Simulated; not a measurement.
Clean, relaxed (110) surface of InP, space group F-43m (No. 216) (top face towards +c; atoms held fixed, by place in the list: 1, 2, 3, 4, 5, 6, 7, 8):

```xyz
16
Lattice="8.3348 0.0000 0.0000 0.0000 5.8936 0.0000 0.0000 0.0000 23.2511" Properties=species:S:1:pos:R:3 pbc="T T T"
In    2.0837    2.9468    8.5000
In    6.2511    2.9468    8.5000
P     4.1674    1.4734    8.5000
P     0.0000    1.4734    8.5000
In    4.1674    0.0000   10.5837
In    0.0000    0.0000   10.5837
P     6.2511    4.4202   10.5837
P     2.0837    4.4202   10.5837
In    6.2511    2.9672   12.7730
In    2.0837    2.9672   12.7730
P     0.0000    1.5020   12.6839
P     4.1674    1.5020   12.6839
In    0.0000   -0.3633   14.3723
In    4.1674   -0.3633   14.3723
P     2.0837    4.2543   15.0013
P     6.2511    4.2543   15.0013
```

The calculation used an electronic-structure code, DFT PBE+D3(BJ), scalar-relativistic, plane waves, PAW. Settings: cutoff 420 eV, Γ-centred mesh 4×5×1 on the computed 16-atom cell, Gaussian smearing of 0.05 eV; no spin polarisation. The cell repeats along c with a dipole correction in the vacuum.

H$_{2}$S is adsorbed on the top face, one adsorbate per 49.1 Å², and relaxed from 2 starting sites (fractions of a and b). E_ads counts from the clean slab and the free adsorbate (spin-polarised where it has unpaired electrons); negative means bound. Heights count from the highest slab atom after relaxation. Δp counts per cell along +c. Bonded neighbours lie within 1.25 times the sum of covalent radii (1.35 for H) and, on that scale, within 12 % of the closest. With the adsorbate the cell is lengthened along c to keep the vacuum.

```csv
start,ends at,E_ads (eV),height (Å),shortest contact,Δp (e·Å),whole?
"top (P) at (0.75, 0.72)","(0.52, 0.28), 1 bonded neighbour (In)",-0.79,1.63,H–P 2.27 Å,+0.158,yes
"hollow (In-In-P) at (0.75, 0.20)","(0.48, 0.28), 1 bonded neighbour (In)",-0.79,1.63,H–P 2.26 Å,+0.154,yes
```


Each end is the local minimum or symmetric point that its start leads to. The slab is only 6.3 Å thick, so the energies aren't converged with thickness.

Wall-clock times, where recorded: PBE+D3(BJ) cell relaxation (2 atoms), 3.2 s on 4 threads; PBE+D3(BJ) relaxation (4 runs, 3 to 19 atoms), 29 s to 35 min each on 1 to 4 threads. They ran on Arm Neoverse V1 or Intel Xeon Platinum 8488C (Sapphire Rapids), where recorded. Launch command of the longest: `dft run input.yaml --threads 4 --pin off --max-ram 10240MiB --backend cpu --events-out ev --progress --plain --runs-dir out`. The times give a sense of scale, and aren't a controlled comparison. Some hosts were shared with other jobs. The program was a development build.
